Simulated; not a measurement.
TiSi$_{2}$ in space group Cmcm (No. 63; Ti on 4c, Si on 4c, Si on 4c) at seven volumes, the unnamed program at the PBEsol level (PAW), shape and atoms relaxed at each. One row is withheld.

| V (Å³/atom) | P (GPa) |
|---|---|
| 12.653 | 15.90 |
| 13.070 | 9.75 |
| 13.487 | 4.51 |
| 13.904 | 0.01 |
| 14.321 | -3.80 |
| 14.738 | ? |
| 15.156 | -9.82 |

**Question.** Fit the shown pressures and predict the withheld one.

**Answer.** P = (3/2)B₀(x^(7/2) − x^(5/2))[1 + (3/4)(B′ − 4)(x − 1)] with x = (V₀/V)^(2/3). Least squares on the six rows gives V₀ = 13.906 Å³/atom, B₀ = 137 GPa, B′ = 4.30. At V = 14.738, x = 0.9620 and P = -7.03 GPa. The run itself gave -7.02 GPa.

The cell was relaxed with PBEsol under the symmetry of its start; of distortions, only those at the zone centre were tested. No spin polarisation was allowed.

Potentials: the earlier of the program's two PAW sets. The files were generated under PBE; for other functionals the program regenerates the frozen cores, and for LDA and PBEsol the local potential too.
